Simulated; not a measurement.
**Relaxation of BaPtSb-type AcPdSi, step by step**

Computed with an electronic-structure code (plane waves, PAW, 600 eV cutoff): PBEsol, scalar-relativistic, no spin polarisation, 6×6×4 k-mesh, Gaussian smearing of 0.05 eV; PAW files: the program's generated set soft_2.

The structure was built from a prototype; whether the compound forms in it isn't claimed.

```yaml
crystal:
  lattice:
    - [4.2413640412, 0.0, 0.0]
    - [-2.1206820206, 3.6731290064, 0.0]
    - [0.0, 0.0, 4.4958344712]
  atoms:
    - { symbol: Ac, position: [0.0, 0.0, 0.0] }
    - { symbol: Pd, position: [0.6666666667, 0.3333333333, 0.5] }
    - { symbol: Si, position: [0.3333333333, 0.6666666667, 0.5] }
basis:
  ecutwfc: 600
  ecutrho_ratio: 5
kpoints:
  mp_grid: { grid: [6, 6, 4] }
hamiltonian:
  xc: pbesol
scf:
  occupations: { method: gaussian, width: 0.05 }
output:
  forces: true
  stress: true
  eigenvalues: true
relax:
  f_tol: 0.01
  max_steps: 40
  cell: { stress_tol: 0.1, fix: [volume] }
```

Launched as:
```sh
dft run input.yaml --threads 4 --pin off --max-ram 4096MiB --backend cpu --events-out ev --progress --plain --runs-dir out
```

Positions (Å) and forces (eV/Å) at the first step:

```xyz
3
Lattice="4.241 0.000 0.000 -2.121 3.673 0.000 0.000 0.000 4.496" Properties=species:S:1:pos:R:3:forces:R:3 pbc="T T T"
Ac    0.000    0.000    0.000    0.000    0.000    0.000
Pd    2.121    1.224    2.248    0.000    0.000    0.000
Si    0.000    2.449    2.248    0.000    0.000    0.000
```

Task: Where does the relaxation end?

Result: After 3 further evaluations the energy is 0.2 meV/atom lower and the largest force component 0.000 eV/Å; space group P-6m2.
```xyz
3
Lattice="4.254 0.000 0.000 -2.127 3.684 0.000 0.000 0.000 4.470" Properties=species:S:1:pos:R:3 pbc="T T T"
Ac    0.000    0.000    0.000
Pd    2.127    1.228    2.235
Si    0.000    2.456    2.235
```

The course:

| step | E − E(end) (meV/atom) | largest force component (eV/Å) | P (GPa) | a (Å) | b (Å) | c (Å) | accepted |
| --- | --- | --- | --- | --- | --- | --- | --- |
| 1 | 0.22 | 0.000 | 0.04 | 4.241 | 4.241 | 4.496 | yes |
| 2 | 0.05 | 0.000 | 0.01 | 4.248 | 4.248 | 4.481 | yes |
| 3 | 0.00 | 0.000 | 0.00 | 4.254 | 4.254 | 4.470 | yes |
| 4 | 0.00 | 0.000 | 0.00 | 4.254 | 4.254 | 4.470 | yes |

Late in the path the plane-wave basis is renewed for the changed cell, which shifts energy and pressure at the same geometry (Pulay error), so rows before the renewal hold an offset.

Step 2 in full:

```xyz
3
Lattice="4.248 0.000 0.000 -2.124 3.679 0.000 0.000 0.000 4.481" Properties=species:S:1:pos:R:3:forces:R:3 pbc="T T T"
Ac    0.000    0.000    0.000    0.000    0.000    0.000
Pd    2.124    1.226    2.241    0.000    0.000    0.000
Si    0.000    2.453    2.241    0.000    0.000    0.000
```

Spin–orbit coupling, which matters for such heavy elements, is left out. The cell is a metal with an odd number of electrons, and spin polarisation wasn't tried. The k-mesh is coarse, so small energy differences aren't converged.

Wall time of the runs with 3 atoms in the input: PBEsol fixed-volume relaxation, 14 s; PBEsol single point, 33 s. They ran on 4 threads (processor not recorded). This isn't a like-for-like benchmark. The program was a development build.
